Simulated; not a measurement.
Input:

Input:
```yaml
crystal:
  lattice:
    - [4.6047498808, 0.0, 0.0]
    - [0.0, 3.0704857675, 0.0]
    - [-1.5397631106, 0.0, 6.7801692469]
  atoms:
    - { symbol: Nb, position: [0.6900949076, 0.0, 0.3238919158] }
    - { symbol: Nb, position: [0.3099050924, 0.0, 0.6761080842] }
    - { symbol: Nb, position: [0.0, 0.0, 0.0] }
    - { symbol: Ru, position: [0.5, 0.5, 0.0] }
    - { symbol: Ru, position: [0.2051042101, 0.5, 0.3481978039] }
    - { symbol: Ru, position: [0.7948957899, 0.5, 0.6518021961] }
kpoints:
  mp_grid: { grid: [9, 13, 6] }
basis: { xc_grid: 2 }
hamiltonian:
  xc: pbe
  pseudopotentials: { kind: paw }
scf:
  occupations: { method: gaussian, width: 0.1 }
relax:
  f_tol: 0.01
  max_steps: 60
  cell: { stress_tol: 0.015 }
output: { eigenvalues: true }
```

Output (shortened):

```
Pseudopotential: Nb, paw, valence charge 13
Pseudopotential: Ru, paw, valence charge 16
Functional definition: PBE
Crystal: 6 atoms, lattice volume = 95.864 Å³
Basis set: ecut = 420 eV, 1879 PW (Γ), exchange–correlation on 64×48×96 points (8 copies of the dense FFT grid, shifted against one another)
Bands: 53, of which v1, the nominal top of the filled ones, is band 44 counted from 1 (43 counted from 0)
Symmetry: 4 space group operations
Space group: P2/m (ITA 10), of the structure as read, at distance tolerance 4.6e-5 Å
k-points: 196 of 702
SCF 1 converged in 6 iterations: F = -31294.185034 eV  dr2 = 7.43e-8
relax step   1: F+E_penalty+E_count = -31294.18503434 eV  Δ(F+E_penalty+E_count) = +0.000e0 eV  max|allowed force component| = 2.306e-2 eV/Å  Δτ_max = 0.0000 Å  P = -0.101 GPa  Ω = 95.864 Å³  (6 SCF iters, dr2 threshold 1.00e-7 eV, accepted)
Crystal: 6 atoms, lattice volume = 95.707 Å³
Basis set: ecut = 420 eV, 1883 PW (Γ), exchange–correlation on 64×48×96 points (8 copies of the dense FFT grid, shifted against one another)
SCF 2 converged in 6 iterations: F = -31294.184868 eV  dr2 = 6.88e-9
relax step   2: F+E_penalty+E_count = -31294.18486826 eV  Δ(F+E_penalty+E_count) = +1.661e-4 eV  max|allowed force component| = 2.180e-2 eV/Å  Δτ_max = 0.0081 Å  P = +0.255 GPa  Ω = 95.707 Å³  energy of the carried Pulay correction = +4.857e-5 eV  (6 SCF …
Crystal: 6 atoms, lattice volume = 95.823 Å³
SCF 3 converged in 9 iterations: F = -31294.185274 eV  dr2 = 5.54e-13
relax step   3: F+E_penalty+E_count = -31294.18527372 eV  Δ(F+E_penalty+E_count) = -2.394e-4 eV  max|allowed force component| = 3.104e-3 eV/Å  Δτ_max = 0.0038 Å  P = -0.015 GPa  Ω = 95.823 Å³  energy of the carried Pulay correction = +1.249e-5 eV  (9 SCF iters, accepted)
Crystal: 6 atoms, lattice volume = 95.813 Å³
SCF 4 converged in 6 iterations: F = -31294.185284 eV  dr2 = 5.37e-12
relax step   4: F+E_penalty+E_count = -31294.18528370 eV  Δ(F+E_penalty+E_count) = -9.982e-6 eV  max|allowed force component| = 1.317e-3 eV/Å  Δτ_max = 0.0002 Å  P = +0.011 GPa  Ω = 95.813 Å³  energy of the carried Pulay correction = +1.572e-5 eV  (6 SCF …
Crystal: 6 atoms, lattice volume = 95.819 Å³
Basis set: ecut = 420 eV, 1887 PW (Γ), exchange–correlation on 64×48×96 points (8 copies of the dense FFT grid, shifted against one another)
SCF 5 converged in 6 iterations: F = -31294.185286 eV  dr2 = 1.34e-11
relax step   5: F+E_penalty+E_count = -31294.18528647 eV  Δ(F+E_penalty+E_count) = -2.769e-6 eV  max|allowed force component| = 1.347e-3 eV/Å  Δτ_max = 0.0004 Å  P = -0.002 GPa  Ω = 95.819 Å³  energy of the carried Pulay correction = +1.394e-5 eV  (6 SCF …
Crystal: 6 atoms, lattice volume = 95.819 Å³
SCF 6 converged in 8 iterations: F = -31294.185273 eV  dr2 = 7.62e-17
relax step   6: F+E_penalty+E_count = -31294.18527274 eV  Δ(F+E_penalty+E_count) = +1.373e-5 eV  max|allowed force component| = 1.349e-3 eV/Å  Δτ_max = 0.0000 Å  P = -0.002 GPa  Ω = 95.819 Å³  stress off target by 6.86e-3 GPa  SCF on the basis re-selected at …
SCF converged after 8 iterations
Stability not checked: this state was not tested for a lower state beside it, because too few of the mixer's solves of this state at the end of the SCF gave a …
Free energy (F): -31294.185273 eV
Harris-Foulkes:  -31294.185273 eV  (|F-HF|=1.09e-11)
Internal energy: -31294.151973 eV  (E = F + TS)
E sigma→0 (E₀):  -31294.168623 eV
Entropy (-TS):   -0.033300 eV (-5.550 meV/atom)
Fermi energy:    20.384440 eV
--- Per-component energies (eV) ---
  E_band       = -437.726264
  E_kinetic    = 2728.190772
  E_local      = -6267.488689  (includes V_loc(G=0)·N_el)
  E_nonlocal   = 1385.969246
  E_hartree    = 2030.895879
  E_xc         = -1099.356036
  E_vxc        = -1357.800280  (∫ρ·V_xc dr)
  E_paw        = -19602.261959  (= ΣΔE_a)
  E_vpaw       = -988.388559  (= ΣTr[D̂ρ^β])
  E_aug_tail   = -0.000512  (compensation charges beyond the density's cutoff)
  E_ewald      = -10470.100673
  E_smearing   = -0.033300  (= −TS)
  E_closure    =  0.000000  (closes the sum)
  Σ components = -31294.185273   (vs F -31294.185273, Δ=0.00e0)
--- Forces (eV/Å), atoms counted from 1 ---
  atom   1  Nb    -0.00020196     0.00000000    -0.00134866
  atom   2  Nb     0.00020196     0.00000000     0.00134866
  atom   3  Nb     0.00000000     0.00000000     0.00000000
  atom   4  Ru     0.00000000     0.00000000     0.00000000
  atom   5  Ru    -0.00070842     0.00000000     0.00106443
  atom   6  Ru     0.00070842     0.00000000    -0.00106443
  max |Σ_I F_I| component: 1.08e-19 eV/Å
--- Stress (GPa, compression-positive) ---
        0.000491       0.000000       0.004343
        0.000000      -0.003300       0.000000
        0.004343       0.000000      -0.004295
  P = ⅓ Tr σ = -0.0024 GPa (-0.024 kbar)
--- Band table (eV; the first three rows and the last of 196) ---
  k-point 0: bands = ["-52.3232", "-52.2970", "-52.2877", "-34.8772", "-34.8576", "-34.6953", "-22.4013", "-22.3594", "-22.3385", "-22.3353", "-22.2966", "-22.2755", "-22.2396", "-22.2396", "-22.2250", "-11.0963", "-11.0213", "-10.9542", "-10.8742", …
  k-point 1: bands = ["-52.3231", "-52.2973", "-52.2875", "-34.8765", "-34.8587", "-34.6950", "-22.4077", "-22.3609", "-22.3429", "-22.3202", "-22.2965", "-22.2748", "-22.2432", "-22.2398", "-22.2249", "-11.1150", "-10.9993", "-10.9454", "-10.8743", …
  k-point 2: bands = ["-52.3229", "-52.2978", "-52.2871", "-34.8746", "-34.8610", "-34.6944", "-22.4181", "-22.3632", "-22.3433", "-22.2988", "-22.2962", "-22.2733", "-22.2531", "-22.2403", "-22.2246", "-11.1384", "-10.9718", "-10.9267", "-10.8705", …
  k-point 195: bands = ["-52.3117", "-52.2831", "-52.2805", "-34.8215", "-34.8190", "-34.6511", "-22.4514", "-22.4084", "-22.3867", "-22.3832", "-22.3519", "-22.3300", "-22.2771", "-22.2533", "-22.2349", "-11.1813", "-11.1624", "-11.1083", "-10.9909", …
--- Relaxed structure (5 steps of the walk, 4 accepted, 1 SCFs on fresh bases) ---
  F+E_penalty+E_count = -31294.18527274 eV   max|allowed force component| = 1.349e-3 eV/Å   (the final SCF, on the basis selected at the relaxed cell)
  cell:  # Å, volume = 95.8187 Å³
    - [4.609640756441537, 0.0, -0.0003446600105948563]
    - [0.0, 3.0665895308810383, 0.0]
    - [-1.5419060376538636, 0.0, 6.778521762701646]
  atoms:
    - { symbol: Nb, position: [0.6904952131447883, 0.0, 0.32370579484019535] }
    - { symbol: Nb, position: [0.30950478685521166, 0.0, 0.6762942051598049] }
    - { symbol: Nb, position: [0.0, 0.0, 0.0] }
    - { symbol: Ru, position: [0.5000000000000001, 0.5, 0.0] }
    - { symbol: Ru, position: [0.20593020306444104, 0.5, 0.3479822222741566] }
    - { symbol: Ru, position: [0.7940697969355589, 0.5, 0.6520177777258435] }
```

Cost: around 4 core-minutes (rough) on shared cores.

The start of the workflow was typed in or built on a structure type; neither database checked (COD, Materials Project) lists it. COD files the formula under space group No. 123, 221. Whether it is the stable phase at ambient conditions was not checked. The PBE relaxation kept the symmetry of its start; its stability against distortions is not shown here. No spin polarisation was allowed. Scalar-relativistic: spin–orbit coupling is off unless named, which matters more the heavier the elements.

Potentials: the later of the program's two PAW sets.

The program is a plane-wave DFT code.
